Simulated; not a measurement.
Si in space group R-3m (No. 166; Pearson symbol hR14) under volume change, the unnamed program at the r²SCAN level (PAW), shape and atoms relaxed at each volume.

```json
[
 {"V (Å³/atom)": "18.345", "E − E(relaxed) (meV/atom)": "58.1", "P (GPa)": "11.12", "gap on the k-mesh (eV)": "0.61"},
 {"V (Å³/atom)": "18.949", "E − E(relaxed) (meV/atom)": "24.4", "P (GPa)": "6.82", "gap on the k-mesh (eV)": "0.68"},
 {"V (Å³/atom)": "19.554", "E − E(relaxed) (meV/atom)": "5.8", "P (GPa)": "3.15", "gap on the k-mesh (eV)": "0.74"},
 {"V (Å³/atom)": "20.159", "E − E(relaxed) (meV/atom)": "0.0", "P (GPa)": "0.00", "gap on the k-mesh (eV)": "0.80"},
 {"V (Å³/atom)": "20.764", "E − E(relaxed) (meV/atom)": "5.2", "P (GPa)": "-2.69", "gap on the k-mesh (eV)": "0.85"},
 {"V (Å³/atom)": "21.368", "E − E(relaxed) (meV/atom)": "19.8", "P (GPa)": "-4.99", "gap on the k-mesh (eV)": "0.89"},
 {"V (Å³/atom)": "21.973", "E − E(relaxed) (meV/atom)": "42.5", "P (GPa)": "-6.95", "gap on the k-mesh (eV)": "0.92"}
]
```

Q: What does a third-order Birch–Murnaghan fit give for V₀, B₀ and B′?

A: V₀ = 20.16 Å³/atom, B₀ = 96.7 GPa, B′ = 4.2.

Q: How does the gap respond to pressure near equilibrium?

A: dE_g/d ln V ≈ 1.7 eV, so dE_g/dP = −(dE_g/d ln V)/B₀ ≈ -18 meV/GPa (for the gap sampled on this mesh).

The start of the workflow was typed in or built on a structure type; neither database checked (COD, Materials Project) lists it. It is not the phase usual at ambient conditions (space group No. 227). The r²SCAN relaxation kept the symmetry of its start; whether a distortion lowers the energy is not shown.

Potentials: the later of the program's two PAW sets.
